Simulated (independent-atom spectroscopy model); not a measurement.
Line intensities are computed for a thin foil, without absorption or detector efficiency. Only a fixed set of main lines is modelled (Kα, Kβ; from Sc Lℓ, Lη, Lα, Lβ1-4,6,15, Lγ1-3; from Gd Mα and Mβ, which are rough), and Siegbahn partners within 80 eV are merged at their weighted mean. Lines under 0.5 % are left out. Conditions: 200 keV beam, spectrum up to 20 keV.

Task: Which composition gives this spectrum?

| energy (keV) | relative intensity |
| --- | --- |
| 0.183 | 20.9 |
| 0.277 | 6.8 |
| 0.525 | 8.9 |
| 2.622 | 100.0 |
| 2.816 | 8.1 |

In this model the signal per atom, relative to the largest, is 0.314 for the peak at 0.183, 0.407 for the peak at 0.277, 0.536 for the peak at 0.525, 1.00 for the peak at 2.622.

A. B₂CCl₆O₃
B. B₄CCl₆O
C. B₂CCl₅O₂
D. B₂C₂Cl₇O₂

Result: B. Assignments: 0.183 B Kα1,2, 0.277 C Kα1,2, 0.525 O Kα1,2, 2.622 Cl Kα1,2, 2.816 Cl Kβ1,3. Intensity over signal per atom gives B 20.9/0.314 ≈ 67, C 6.8/0.407 ≈ 17, O 8.9/0.536 ≈ 17, Cl 100.0/1.00 ≈ 100, in the ratio 4 : 1 : 1 : 6.
